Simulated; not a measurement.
# Cs₂NaYBr₆: settings compared

Launch command:

```bash
dft run input.yaml --threads 1 --pin off --max-ram 2560MiB --backend cpu --events-out ev --progress --plain --runs-dir out
```

The input file (plane waves):

```yaml
crystal:
  lattice:
    - [0.0, 5.733372, 5.733372]
    - [5.733372, 0.0, 5.733372]
    - [5.733372, 5.733372, 0.0]
  atoms:
    - { symbol: Na, position: [0.5, 0.5, 0.5] }
    - { symbol: Br, position: [0.7554, 0.2446, 0.2446] }
    - { symbol: Br, position: [0.2446, 0.7554, 0.2446] }
    - { symbol: Br, position: [0.2446, 0.7554, 0.7554] }
    - { symbol: Br, position: [0.7554, 0.2446, 0.7554] }
    - { symbol: Br, position: [0.2446, 0.2446, 0.7554] }
    - { symbol: Br, position: [0.7554, 0.7554, 0.2446] }
    - { symbol: "Y", position: [0.0, 0.0, 0.0] }
    - { symbol: Cs, position: [0.25, 0.25, 0.25] }
    - { symbol: Cs, position: [0.75, 0.75, 0.75] }
  symmetry: { tolerance: 0.0003 }
kpoints:
  mp_grid: { grid: [3, 3, 3], shift: [0, 0, 0] }
magnetization:
  spin_polarized: false
scf:
  occupations: { method: fermi_dirac }
hamiltonian:
  pseudopotentials: { kind: paw }
  xc: pbe
basis:
  ecutwfc: 420
output:
  forces: true
  stress: true
  eigenvalues: true
  write_density: true
  write_potential: true
  elf: true
  volumetric_format: npy
```

Origin of the cell: a database entry, scaled a little.

The smearing width isn't typed, so it takes its default of 0.1 eV.

Output of this run (shortened):

```
SCF iter   1: F=—  HF=-33394.313338 eV  Δρ=2.72e-4  dr2=3.04e-4
SCF iter   2: F=—  HF=-33394.316123 eV  Δρ=1.78e-4  dr2=2.10e-4
SCF iter   3: F=—  HF=-33394.316167 eV  Δρ=1.19e-4  dr2=6.36e-5
SCF iter   4: F=—  HF=-33394.316168 eV  Δρ=5.34e-5  dr2=7.87e-6
SCF iter   5: F=—  HF=-33394.316207 eV  Δρ=2.85e-5  dr2=6.26e-6
SCF iter   6: F=—  HF=-33394.316205 eV  Δρ=9.75e-6  dr2=9.08e-7
SCF iter   7: F=-33394.316205 eV  HF=-33394.316205 eV  Δρ=1.39e-6  dr2=1.66e-8
SCF 1 converged in 7 iterations: F = -33394.316205 eV  dr2 = 1.66e-8
SCF converged after 7 iterations
Free energy (F): -33394.316205 eV
Harris-Foulkes:  -33394.316205 eV  (|F-HF|=1.12e-8)
Internal energy: -33394.316205 eV  (E = F + TS)
E sigma→0 (E₀):  -33394.316205 eV
Fermi energy:    4.078667 eV
--- Per-component energies (eV) ---
  E_band       = -633.364670
  E_kinetic    = 1511.029994
  E_local      = -4383.581723  (includes V_loc(G=0)·N_el)
  E_nonlocal   = 646.231769
  E_hartree    = 1461.822956
  E_xc         = -2151.067775
  E_vxc        = -1127.144847  (∫ρ·V_xc dr)
  E_paw        = -26701.229868  (= ΣΔE_a)
  E_vpaw       = -203.546635  (= ΣTr[D̂ρ^β])
  E_aug_tail   = -0.000030  (compensation charges beyond the density's cutoff)
  E_ewald      = -3777.521528
  E_smearing   = -0.000000  (= −TS)
  Σ components = -33394.316205   (vs F -33394.316205, Δ=0.00e0)
--- Forces (eV/Å), atoms counted from 1 ---
  atom   1  Na     0.000000    -0.000000     0.000000
  atom   2  Br    -0.098324    -0.000000    -0.000000
  atom   3  Br     0.000000    -0.098324     0.000000
  atom   4  Br     0.098324     0.000000     0.000000
  atom   5  Br     0.000000     0.098324    -0.000000
  atom   6  Br    -0.000000     0.000000    -0.098324
  atom   7  Br     0.000000    -0.000000     0.098324
  atom   8  Y     -0.000000     0.000000     0.000000
  atom   9  Cs     0.000000    -0.000000     0.000000
  atom  10  Cs    -0.000000    -0.000000     0.000000
  max |Σ_I F_I| component: 4.17e-17 eV/Å
--- Stress (GPa, compression-positive) ---
        0.003242      -0.000000       0.000000
       -0.000000       0.003242      -0.000000
       -0.000000      -0.000000       0.003242
  P = ⅓ Tr σ = 0.0032 GPa (0.032 kbar)
```

The same input was run again with these changes:

1. `basis.ecutrho_ratio` default → 8; `accuracy` default → high; `total_charge` default → 1
2. `scf.n_extra_bands` default → 4; `kpoints.mp_grid.grid` [3, 3, 3] → [2, 2, 2]; `magnetization` { spin_polarized: false } → { spin_polarized: true } (starts: flip); typed moments: none
3. `basis.ecutrho_ratio` default → 4; `kpoints.mp_grid.grid` [3, 3, 3] → [2, 2, 2]
4. `scf.mixing.algorithm` default → anderson; `scf.mixing.beta` default → 0.7; `scf.mixing.ndim` default → 2

| run | end | SCF iterations | P (GPa) | max force component (eV/Å) | moment (μB) | ΔE(σ→0) (meV/atom) |
| --- | --- | --- | --- | --- | --- | --- |
| base | converged | 7 | 0.00 | 0.098 | – | 0 |
| 1 | converged | 10 | – | 0.099 | – | – |
| 2 | converged | 11 | 0.06 | 0.102 | 0.00 | 3.33 |
| 3 | converged | 6 | 0.06 | 0.102 | – | 3.33 |
| 4 | converged | 6 | 0.00 | 0.098 | – | 0.00 |

Energies are compared only where functional, datasets, charge and starting cell are the same.

Not properties of the system: run 2 (too coarse or loose: `kpoints.mp_grid.grid` = [2, 2, 2]), run 3 (too coarse or loose: `kpoints.mp_grid.grid` = [2, 2, 2]).

Run 1: charged cell with a uniform background, whose pressure depends on convention; no moments, though an odd count or open d shells may carry them; the k mesh is coarse if the cell is a metal.
Run 2: spin is on but no moment was typed.

The base run took 8.4 s of wall time on 1 CPU thread(s) of a shared host, from the program's own first density.
